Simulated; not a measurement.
Input:

Input:
```yaml
crystal:
  lattice:
    - [0.0, 1.7898719558, 1.7898719558]
    - [1.7898719558, 0.0, 1.7898719558]
    - [1.7898719558, 1.7898719558, 0.0]
  atoms:
    - { symbol: Cu, position: [0.0, 0.0, 0.0] }
kpoints:
  mp_grid: { grid: [20, 20, 20] }
hamiltonian:
  xc: r2scan
  pseudopotentials: { paw: { folder: ./paw }, kind: paw }
scf:
  occupations: { method: gaussian, width: 0.1 }
relax:
  f_tol: 0.002
  max_steps: 60
  cell: { stress_tol: 0.03 }
output: { eigenvalues: true }
```

Output (shortened):

```
Pseudopotential: Cu, paw, valence charge 19
Functional definition: r2SCAN
Crystal: 1 atoms, lattice volume = 11.468 Å³
Basis set: ecut = 500 eV, 283 PW (Γ), exchange–correlation on 80×80×80 points (64 copies of the dense FFT grid, shifted against one another)
Bands: 14, of which v1, the nominal top of the filled ones, is band 10 counted from 1 (9 counted from 0)
Symmetry: 48 space group operations
Space group: Fm-3m (ITA 225), of the structure as read, at distance tolerance 2.3e-5 Å
k-points: 256 of 8000
SCF iter   1: F=—  HF=-6631.751722 eV  |F-HF|=—  |Δ(HF+E_count)|=         —  Δρ=2.08e-1  dr2=3.00e0  dr2_τ=3.42e-3  ethr=3.10e-3  ⟨swp⟩=5.2  Hψ=17922  notcnv=0
preconditioner: auto → none
SCF iter   2: F=—  HF=-6632.031978 eV  |F-HF|=—  |Δ(HF+E_count)|=   2.80e-1  Δρ=2.01e-1  dr2=2.27e0  dr2_τ=3.86e-2  ethr=3.10e-3  ⟨swp⟩=2.8  Hψ=9466  notcnv=0  defer=97
SCF iter   3: F=—  HF=-6631.256057 eV  |F-HF|=—  |Δ(HF+E_count)|=   7.76e-1  Δρ=2.19e-2  dr2=4.53e-2  dr2_τ=1.10e-3  ethr=3.10e-3  ⟨swp⟩=2.7  Hψ=8844  notcnv=0  defer=103
SCF iter   4: F=—  HF=-6631.253836 eV  |F-HF|=—  |Δ(HF+E_count)|=   2.22e-3  Δρ=4.49e-3  dr2=1.92e-3  dr2_τ=2.46e-5  ethr=2.39e-4  ⟨swp⟩=2.8  Hψ=6702  notcnv=0  defer=104
SCF iter   5: F=—  HF=-6631.255064 eV  |F-HF|=—  |Δ(HF+E_count)|=   1.23e-3  Δρ=4.78e-3  dr2=1.45e-3  dr2_τ=4.79e-6  ethr=1.01e-5  ⟨swp⟩=2.0  Hψ=5055  notcnv=0  defer=104
SCF iter   6: F=—  HF=-6631.254841 eV  |F-HF|=—  |Δ(HF+E_count)|=   2.23e-4  Δρ=1.63e-3  dr2=1.65e-4  dr2_τ=9.64e-7  ethr=7.63e-6  ⟨swp⟩=1.0  Hψ=3480  notcnv=0  defer=104
SCF iter   7: F=—  HF=-6631.254821 eV  |F-HF|=—  |Δ(HF+E_count)|=   2.06e-5  Δρ=3.64e-4  dr2=8.39e-6  dr2_τ=5.22e-8  ethr=8.67e-7  ⟨swp⟩=1.2  Hψ=3715  notcnv=0  defer=104
SCF iter   8: F=—  HF=-6631.254823 eV  |F-HF|=—  |Δ(HF+E_count)|=   2.45e-6  Δρ=4.23e-5  dr2=1.19e-7  dr2_τ=1.13e-9  ethr=4.42e-8  ⟨swp⟩=2.0  Hψ=4757  notcnv=0  defer=104
SCF iter   9: F=-6631.254823 eV  HF=-6631.254823 eV  |F-HF|=4.62e-10  |Δ(HF+E_count)|=   8.56e-9  Δρ=3.78e-6  dr2=1.03e-9  dr2_τ=3.40e-11  ethr=5.26e-10  ⟨swp⟩=5.4  Hψ=11973  notcnv=0
SCF 1 converged in 9 iterations: F = -6631.254823 eV  dr2 = 1.03e-9
relax step   1: F+E_penalty+E_count = -6631.25482328 eV  Δ(F+E_penalty+E_count) = +0.000e0 eV  max|allowed force component| = 0.000e0 eV/Å  Δτ_max = 0.0000 Å  P = -0.108 GPa  Ω = 11.468 Å³  (9 SCF iters, dr2 threshold 1.00e-7 eV, accepted)
Crystal: 1 atoms, lattice volume = 11.464 Å³
iter 1 solved again at ethr=8.61e-9 eV; its pass at ethr=3.10e-3 eV (dr2=1.64e-6 eV) is discarded
SCF iter   1: F=—  HF=-6631.254826 eV  |F-HF|=—  |Δ(HF+E_count)|=         —  Δρ=1.52e-4  dr2=1.58e-6  dr2_τ=9.78e-7  ethr=8.61e-9  ⟨swp⟩=1.0  Hψ=20134  notcnv=0
preconditioner: auto → none
SCF iter   2: F=—  HF=-6631.254828 eV  |F-HF|=—  |Δ(HF+E_count)|=   2.14e-6  Δρ=2.16e-4  dr2=2.72e-6  dr2_τ=2.20e-8  ethr=8.32e-9  ⟨swp⟩=2.7  Hψ=5831  notcnv=0
SCF iter   3: F=-6631.254827 eV  HF=-6631.254827 eV  |F-HF|=1.79e-8  |Δ(HF+E_count)|=   7.00e-7  Δρ=2.45e-5  dr2=2.38e-8  dr2_τ=2.63e-10  ethr=1.53e-10  ⟨swp⟩=3.0  Hψ=13968  notcnv=0
SCF 2 converged in 3 iterations: F = -6631.254827 eV  dr2 = 2.38e-8
relax step   2: F+E_penalty+E_count = -6631.25482712 eV  Δ(F+E_penalty+E_count) = -3.839e-6 eV  max|allowed force component| = 0.000e0 eV/Å  Δτ_max = 0.0000 Å  P = -0.053 GPa  Ω = 11.464 Å³  energy of the carried Pulay correction = +1.957e-6 eV  (3 SCF iters, …
Crystal: 1 atoms, lattice volume = 11.461 Å³
iter 1 solved again at ethr=6.96e-9 eV; its pass at ethr=3.10e-3 eV (dr2=1.32e-6 eV) is discarded
SCF iter   1: F=—  HF=-6631.254828 eV  |F-HF|=—  |Δ(HF+E_count)|=         —  Δρ=1.31e-4  dr2=1.28e-6  dr2_τ=9.30e-7  ethr=6.96e-9  ⟨swp⟩=1.0  Hψ=20137  notcnv=0
preconditioner: auto → none
SCF iter   2: F=—  HF=-6631.254830 eV  |F-HF|=—  |Δ(HF+E_count)|=   2.06e-6  Δρ=1.98e-4  dr2=2.21e-6  dr2_τ=1.58e-8  ethr=6.72e-9  ⟨swp⟩=2.3  Hψ=5396  notcnv=0
SCF iter   3: F=—  HF=-6631.254830 eV  |F-HF|=—  |Δ(HF+E_count)|=   5.50e-7  Δρ=3.02e-5  dr2=3.14e-8  dr2_τ=3.89e-10  ethr=6.72e-9  ⟨swp⟩=2.1  Hψ=4813  notcnv=0
SCF iter   4: F=—  HF=-6631.254830 eV  |F-HF|=—  |Δ(HF+E_count)|=   8.81e-9  Δρ=1.43e-5  dr2=5.81e-9  dr2_τ=1.37e-10  ethr=3.75e-11  ⟨swp⟩=4.0  Hψ=10312  notcnv=0
SCF iter   5: F=—  HF=-6631.254830 eV  |F-HF|=—  |Δ(HF+E_count)|=   2.02e-8  Δρ=2.20e-5  dr2=2.88e-8  dr2_τ=7.84e-11  ethr=3.06e-11  ⟨swp⟩=4.0  Hψ=10520  notcnv=0
SCF iter   6: F=-6631.254830 eV  HF=-6631.254830 eV  |F-HF|=1.85e-9  |Δ(HF+E_count)|=   4.95e-9  Δρ=5.97e-6  dr2=2.23e-9  dr2_τ=2.84e-12  ethr=3.06e-11  ⟨swp⟩=2.2  Hψ=11243  notcnv=0
SCF 3 converged in 6 iterations: F = -6631.254830 eV  dr2 = 2.23e-9
relax step   3: F+E_penalty+E_count = -6631.25482971 eV  Δ(F+E_penalty+E_count) = -2.591e-6 eV  max|allowed force component| = 0.000e0 eV/Å  Δτ_max = 0.0000 Å  P = -0.001 GPa  Ω = 11.461 Å³  energy of the carried Pulay correction = +3.882e-6 eV  (6 SCF iters, …
Crystal: 1 atoms, lattice volume = 11.461 Å³
iter 1 solved again at ethr=5.01e-10 eV; its pass at ethr=3.10e-3 eV (dr2=9.52e-8 eV) is discarded
SCF iter   1: F=—  HF=-6631.254826 eV  |F-HF|=—  |Δ(HF+E_count)|=         —  Δρ=4.54e-6  dr2=1.48e-9  dr2_τ=2.70e-10  ethr=5.01e-10  ⟨swp⟩=3.5  Hψ=29834  notcnv=0
preconditioner: auto → none
SCF iter   2: F=—  HF=-6631.254826 eV  |F-HF|=—  |Δ(HF+E_count)|=  5.45e-10  Δρ=8.77e-6  dr2=4.45e-9  dr2_τ=6.29e-11  ethr=7.80e-12  ⟨swp⟩=2.0  Hψ=6032  notcnv=0
SCF iter   3: F=—  HF=-6631.254826 eV  |F-HF|=—  |Δ(HF+E_count)|=  9.79e-10  Δρ=5.21e-7  dr2=1.96e-11  dr2_τ=2.45e-12  ethr=7.80e-12  ⟨swp⟩=2.2  Hψ=5272  notcnv=0
SCF iter   4: F=-6631.254826 eV  HF=-6631.254826 eV  |F-HF|=1.82e-12  |Δ(HF+E_count)|=  6.37e-12  Δρ=9.28e-8  dr2=3.06e-13  dr2_τ=5.29e-14  ethr=1.00e-12  ⟨swp⟩=5.1  Hψ=13712  notcnv=0
SCF 4 converged in 4 iterations: F = -6631.254826 eV  dr2 = 3.06e-13
relax step   4: F+E_penalty+E_count = -6631.25482589 eV  Δ(F+E_penalty+E_count) = +3.813e-6 eV  max|allowed force component| = 0.000e0 eV/Å  Δτ_max = 0.0000 Å  P = -0.002 GPa  Ω = 11.461 Å³  stress off target by 1.97e-3 GPa  SCF on the basis re-selected at …
basis re-selected at this cell: Δ(F+E_penalty+E_count) = +3.813e-6 eV, ΔP = -0.001 GPa vs the last step
SCF converged after 4 iterations
Stability not checked: this state was not tested for a lower state beside it, because too few of the mixer's solves of this state at the end of the SCF gave a …
Free energy (F): -6631.254826 eV
Harris-Foulkes:  -6631.254826 eV  (|F-HF|=1.82e-12)
Internal energy: -6631.253615 eV  (E = F + TS)
E sigma→0 (E₀):  -6631.254220 eV
Entropy (-TS):   -0.001211 eV (-1.211 meV/atom)
Fermi energy:    16.758428 eV
--- Per-component energies (eV) ---
  E_band       = -383.575032
  E_kinetic    = 261.009831
  E_local      = -4461.025821  (includes V_loc(G=0)·N_el)
  E_nonlocal   = 898.093546
  E_hartree    = 1895.467941
  E_xc         = -62.721713
  E_vxc        = -91.471591  (∫ρ·V_xc dr)
  E_paw        = -1832.134843  (= ΣΔE_a)
  E_vpaw       = -786.998346  (= ΣTr[D̂ρ^β])
  E_aug_tail   = 0.000423  (compensation charges beyond the density's cutoff)
  E_vtau       = 5.881004  (kinetic-family band-sum trace: ∫τ·v_τ [+ j·A + Jᵃ·Aᵃ] dr)
  E_ewald      = -3329.641871
  E_core_change = -0.301107  (= ΣΔE_core)
  E_smearing   = -0.001211  (= −TS)
  E_closure    =  0.000000  (closes the sum)
  Σ components = -6631.254826   (vs F -6631.254826, Δ=0.00e0)
  [band-id]    e_kinetic+e_local+e_nonlocal+2·e_hartree+e_vxc+e_vpaw+e_augmentation_tail+e_vtau = -383.575072   (vs E_band -383.575032, Δ=-4.05e-5)
--- Forces (eV/Å), atoms counted from 1 ---
  atom   1  Cu     0.00000000     0.00000000     0.00000000
  max |Σ_I F_I| component: 0.0 eV/Å
--- Stress (GPa, compression-positive) ---
       -0.001967       0.000000       0.000000
        0.000000      -0.001967       0.000000
        0.000000       0.000000      -0.001967
  P = ⅓ Tr σ = -0.0020 GPa (-0.020 kbar)
--- Band table (eV; the first three rows and the last of 256) ---
  k-point 0: bands = ["-99.7262", "-55.4796", "-55.4796", "-55.4796", "6.8163", "13.5787", "13.5787", "13.5787", "14.4409", "14.4409", "40.4248", "43.5608", "43.5608", "43.5608"]
  k-point 1: bands = ["-99.7257", "-55.4827", "-55.4801", "-55.4801", "6.9132", "13.5571", "13.5975", "13.5975", "14.4333", "14.4333", "39.9512", "42.1968", "43.2224", "43.2224"]
  k-point 2: bands = ["-99.7245", "-55.4915", "-55.4814", "-55.4814", "7.2015", "13.4970", "13.6476", "13.6476", "14.4164", "14.4164", "37.9617", "41.3655", "42.5835", "42.5835"]
  k-point 255: bands = ["-99.7022", "-55.5621", "-55.5621", "-55.5275", "12.3257", "13.0064", "13.0064", "14.3954", "15.2291", "23.3514", "23.3514", "25.5071", "26.4077", "46.5595"]
--- Relaxed structure (3 steps of the walk, 3 accepted, 1 SCFs on fresh bases) ---
  F+E_penalty+E_count = -6631.25482589 eV   max|allowed force component| = 0.000e0 eV/Å   (the final SCF, on the basis selected at the relaxed cell)
  cell:  # Å, volume = 11.4608 Å³
    - [0.0, 1.7894837602105103, 1.7894837602105103]
    - [1.7894837602105103, 0.0, 1.7894837602105103]
    - [1.7894837602105103, 1.7894837602105103, 0.0]
  atoms:
    - { symbol: Cu, position: [0.0, 0.0, 0.0] }
```

Cost: about 20 core-seconds (a rough figure) on shared cores.

The cell was relaxed with r²SCAN under the symmetry of its start. No spin polarisation was allowed.

Potentials: the earlier of the program's two PAW sets. The files were generated under PBE; for other functionals the program regenerates the frozen cores, and for LDA and PBEsol the local potential too.

The program is a plane-wave DFT code.
